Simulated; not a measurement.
Input file for the program:

Input:
```yaml
crystal:
  lattice:
    - [-1.9289585773, 1.9289585773, 4.511152664]
    - [1.9289585773, -1.9289585773, 4.511152664]
    - [1.9289585773, 1.9289585773, -4.511152664]
  atoms:
    - { symbol: Hf, position: [0.0, 0.0, 0.0] }
    - { symbol: Ga, position: [0.5, 0.5, 0.0] }
    - { symbol: Ga, position: [0.75, 0.25, 0.5] }
    - { symbol: Ga, position: [0.25, 0.75, 0.5] }
kpoints:
  mp_grid: { grid: [15, 15, 15] }
  band_path:
    path:
      - [[0.0, 0.0, 0.0], [0.0, 0.0, 0.5], [0.25, 0.25, 0.25], [0.0, 0.5, 0.0], [0.0, 0.0, 0.0], [0.5, 0.5, -0.5], [0.2957099518, 0.7042900482, -0.2957099518]]  # Γ-X-P-N-Γ-M-S
      - [[-0.2957099518, 0.2957099518, 0.2957099518], [0.0, 0.0, 0.0]]  # S_0-Γ
      - [[0.0, 0.0, 0.5], [-0.0914199035, 0.0914199035, 0.5]]  # X-R
      - [[0.5, 0.5, -0.0914199035], [0.5, 0.5, -0.5]]  # G-M
    npoints: 12
hamiltonian:
  xc: r2scan
  pseudopotentials: { kind: paw }
scf:
  n_extra_bands: 8
  convergence: { dr2_threshold: 0.0000000001 }
  occupations: { method: gaussian, width: 0.1 }
checkpoint: { write: metal.run }
output:
  forces: true
  stress: true
  eigenvalues: true
  cutoff_correction: 700 eV
  dos:
    e_range: [-15.0, 12.0]
    de: 0.05
    nscf_kmesh: { grid: [23, 23, 23] }
    projected: { site_lists: { cell: [Ga, Hf] } }
```

Output (shortened):

```
Pseudopotential: Hf, paw, valence charge 26
Pseudopotential: Ga, paw, valence charge 13
Functional definition: r2SCAN
Crystal: 4 atoms, lattice volume = 67.142 Å³
Basis set: ecut = 500 eV, 1669 PW (Γ), exchange–correlation on 160×160×160 points (64 copies of the dense FFT grid, shifted against one another)
Bands: 41, of which v1, the nominal top of the filled ones, is band 33 counted from 1 (32 counted from 0)
Symmetry: 16 space group operations
Space group: I4/mmm (ITA 139), of the structure as read, at distance tolerance 4.1e-5 Å
k-points: 288 of 3375
SCF iter   1: F=—  HF=-27105.486016 eV  |F-HF|=—  |Δ(HF+E_count)|=         —  Δρ=1.13e-2  dr2=3.58e-2  dr2_τ=2.86e-2  ethr=1.77e-3  ⟨swp⟩=5.6  Hψ=40121  notcnv=0  defer=4
preconditioner: auto → Kerker (q_TF=auto, 2.714 Å⁻¹)
SCF iter   2: F=—  HF=-27105.520218 eV  |F-HF|=—  |Δ(HF+E_count)|=   3.42e-2  Δρ=3.82e-3  dr2=4.46e-3  dr2_τ=9.14e-4  ethr=5.51e-5  ⟨swp⟩=2.0  Hψ=25132  notcnv=0  defer=788
SCF iter   3: F=—  HF=-27105.519942 eV  |F-HF|=—  |Δ(HF+E_count)|=   2.76e-4  Δρ=3.01e-3  dr2=2.77e-3  dr2_τ=8.20e-5  ethr=6.86e-6  ⟨swp⟩=2.0  Hψ=18983  notcnv=0  defer=788
SCF iter   4: F=—  HF=-27105.520672 eV  |F-HF|=—  |Δ(HF+E_count)|=   7.29e-4  Δρ=9.65e-4  dr2=4.96e-4  dr2_τ=2.64e-5  ethr=4.26e-6  ⟨swp⟩=2.0  Hψ=20369  notcnv=0  defer=788
SCF iter   5: F=—  HF=-27105.520406 eV  |F-HF|=—  |Δ(HF+E_count)|=   2.65e-4  Δρ=3.51e-4  dr2=7.40e-5  dr2_τ=2.64e-6  ethr=7.63e-7  ⟨swp⟩=2.0  Hψ=19831  notcnv=0  defer=788
SCF iter   6: F=—  HF=-27105.520459 eV  |F-HF|=—  |Δ(HF+E_count)|=   5.29e-5  Δρ=1.44e-4  dr2=1.40e-5  dr2_τ=3.18e-7  ethr=1.14e-7  ⟨swp⟩=2.0  Hψ=20175  notcnv=0  defer=788
SCF iter   7: F=—  HF=-27105.520469 eV  |F-HF|=—  |Δ(HF+E_count)|=   9.35e-6  Δρ=2.70e-5  dr2=7.64e-7  dr2_τ=1.69e-8  ethr=2.16e-8  ⟨swp⟩=2.0  Hψ=20089  notcnv=0  defer=788
SCF iter   8: F=—  HF=-27105.520469 eV  |F-HF|=—  |Δ(HF+E_count)|=   3.33e-8  Δρ=1.57e-5  dr2=1.62e-7  dr2_τ=2.62e-9  ethr=1.18e-9  ⟨swp⟩=2.0  Hψ=19225  notcnv=0  defer=788
SCF iter  12: F=-27105.520469 eV  HF=-27105.520469 eV  |F-HF|=3.64e-12  |Δ(HF+E_count)|=  1.96e-10  Δρ=1.13e-7  dr2=8.95e-12  dr2_τ=5.36e-13  ethr=1.00e-12  ⟨swp⟩=8.2  Hψ=52536  notcnv=0
SCF 1 converged in 12 iterations: F = -27105.520469 eV  dr2 = 8.95e-12
NSCF: frozen V_eff on 112 k-points
NSCF: frozen V_eff on 936 k-points
SCF converged after 12 iterations
Free energy (F): -27105.520469 eV
Harris-Foulkes:  -27105.520469 eV  (|F-HF|=3.64e-12)
Internal energy: -27105.515768 eV  (E = F + TS)
E sigma→0 (E₀):  -27105.518118 eV
Entropy (-TS):   -0.004700 eV (-1.175 meV/atom)
Estimated correction to a cutoff of 700 eV: -0.003717 eV
Fermi energy:    14.999926 eV
--- Per-component energies (eV) ---
  E_band       = -21.562692
  E_kinetic    = 772.229217
  E_local      = -10268.945029  (includes V_loc(G=0)·N_el)
  E_nonlocal   = 25.914787
  E_hartree    = 4870.333241
  E_xc         = -472.937746
  E_vxc        = -476.238617  (∫ρ·V_xc dr)
  E_paw        = -12956.144937  (= ΣΔE_a)
  E_vpaw       = 160.298021  (= ΣTr[D̂ρ^β])
  E_aug_tail   = -0.000122  (compensation charges beyond the density's cutoff)
  E_vtau       = 24.512674  (kinetic-family band-sum trace: ∫τ·v_τ [+ j·A + Jᵃ·Aᵃ] dr)
  E_ewald      = -9074.327491
  E_core_change = -1.637688  (= ΣΔE_core)
  E_smearing   = -0.004700  (= −TS)
  E_closure    = 0.000000  (closes the sum)
  Σ components = -27105.520469   (vs F -27105.520469, Δ=0.00e0)
  [band-id]    e_kinetic+e_local+e_nonlocal+2·e_hartree+e_vxc+e_vpaw+e_augmentation_tail+e_vtau = -21.562589   (vs E_band -21.562692, Δ=1.03e-4)
--- Forces (eV/Å), atoms counted from 1 ---
  atom   1  Hf     0.00000000     0.00000000     0.00000000
  atom   2  Ga     0.00000000     0.00000000     0.00000000
  atom   3  Ga     0.00000000     0.00000000     0.00000000
  atom   4  Ga     0.00000000     0.00000000     0.00000000
  max |Σ_I F_I| component: 6.25e-17 eV/Å
--- Stress (GPa, compression-positive) ---
       -0.000065       0.000000       0.000000
        0.000000      -0.000065       0.000000
        0.000000       0.000000      -0.000006
  P = ⅓ Tr σ =  0.0000 GPa ( 0.000 kbar)
--- Band table (eV; the first three rows and the last of 288) ---
  k-point 0: bands = ["-48.6120", "-16.6753", "-16.6753", "-16.6312", "-0.5019", "-0.3752", "-0.3528", "-0.2275", "-0.2275", "-0.2064", "-0.2064", "-0.1888", "-0.1755", "-0.1551", "-0.0170", "-0.0014", "-0.0014", "0.0285", "0.1721", "2.9150", "2.9150", …
  k-point 1: bands = ["-48.6119", "-16.6791", "-16.6781", "-16.6307", "-0.4900", "-0.3654", "-0.3442", "-0.2342", "-0.2223", "-0.2082", "-0.2066", "-0.1838", "-0.1680", "-0.1501", "-0.0241", "-0.0103", "0.0014", "0.0221", "0.1564", "2.9155", "2.9156", …
  k-point 2: bands = ["-48.6115", "-16.6896", "-16.6860", "-16.6293", "-0.4606", "-0.3381", "-0.3186", "-0.2479", "-0.2138", "-0.2082", "-0.2072", "-0.1727", "-0.1461", "-0.1391", "-0.0390", "-0.0348", "-0.0024", "0.0042", "0.1191", "2.9168", "2.9171", …
  k-point 287: bands = ["-48.6119", "-16.6789", "-16.6753", "-16.6380", "-0.4827", "-0.4295", "-0.3743", "-0.3736", "-0.2818", "-0.2627", "-0.2005", "-0.1585", "-0.0483", "-0.0466", "-0.0165", "-0.0123", "0.0248", "0.0588", "0.1634", "2.9157", "2.9165", …
```

Cost: roughly 6 core-minutes on shared cores.

The first step of the workflow began from a Materials Project structure, measured or hypothetical; the Crystallography Open Database files this formula in space group No. 139, but the cells were not matched. Whether it is the stable phase at ambient conditions was not checked. The cell was relaxed with r²SCAN under the symmetry of its start; its stability against distortions is not shown here. The run is not spin-polarised. Spin–orbit coupling is left out wherever it is not named.

Potentials: the later of the program's two PAW sets.

The program is a plane-wave DFT code.
